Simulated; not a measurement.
**Computed properties of Be₃Co**

Be3Co:
```yaml
crystal:
  lattice:
    - [-1.54366, 1.54366, 3.49248]
    - [1.54366, -1.54366, 3.49248]
    - [1.54366, 1.54366, -3.49248]
  atoms:
    - { symbol: Be, position: [0.75000, 0.25000, 0.50000] }
    - { symbol: Be, position: [0.25000, 0.75000, 0.50000] }
    - { symbol: Be, position: [0.50000, 0.50000, 0.00000] }
    - { symbol: Co, position: [0.00000, 0.00000, 0.00000] }
```
The run is spin-polarised; directions of the spins, atom by atom: 0 0 0 ↑.

Space group I4/mmm (No. 139); conventional cell a = 3.087 Å, b = 3.087 Å, c = 6.985 Å, α = 90.00°, β = 90.00°, γ = 90.00°.

Method: r²SCAN in a plane-wave PAW code. Structure relaxed to zero pressure with the same functional. Other levels are named where they apply.

**Cell and energy**

```yaml
volume_per_atom: 8.32 Å³
density: 4.29 g/cm³
Formation energy from the elements (no fitted shifts): -22 kJ/mol-atom
```

**Electronic structure**

```yaml
electronic_character: metallic (no gap)
Density of states at the Fermi level: 0.09 states/eV per atom (mean over ±0.08 eV)
```

**Magnetism**

```yaml
magnetic_order: ferromagnetic
net_moment: 0.25 μB per atom
```

The workflow started from a Materials Project entry (that database holds measured and hypothetical structures alike); the Crystallography Open Database copy checked does not list it. Whether it is the stable phase at ambient conditions was not checked. The r²SCAN relaxation kept the symmetry of its start; its stability against distortions is not shown here. The final state is ferromagnetic, chosen from 2 collinear starts compared on coarse meshes (ties went to the first, and starts can fall back to one state), not a proven ground state. Other orbital occupations within this spin state were not tried. For itinerant 3d metals, meta-GGAs of the SCAN family and hybrids are commonly reported to give too large moments. Axis ratios of metals converge slowly with the k-mesh, so a and c are less sure than the volume. The references are the lowest solids computed at this level, not always the standard phases.

Potentials: the later of the program's two PAW sets.
